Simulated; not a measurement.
Crystals of one structure type (bcc (W type)) and one family of elements, relaxed and computed with an electronic-structure code at the r²SCAN level (PAW).

```
crystal  K_Hill (GPa)  G_Hill (GPa)
-------  ------------  ------------
Cs                1.8           0.7
Rb                2.6             ?
K                 3.5           1.2
Na                7.7           2.9
```

### Question
Fit a straight line to ln G against ln K and predict the withheld value.

### Answer
Least squares on the 3 shown rows: ln G = 0.98 × ln K + (-0.971), with a scatter of 5 %. For Rb this gives 1.0. The run itself gave 0.9, close to the line; with values rounded to one decimal, the size of the miss can't be told more finely.

All cells were relaxed under the symmetry of their starts (and spin orders); stability against distortions was not tested throughout. Scalar-relativistic: spin–orbit coupling is off unless named, which matters more the heavier the elements.

Potentials: the later of the program's two PAW sets.
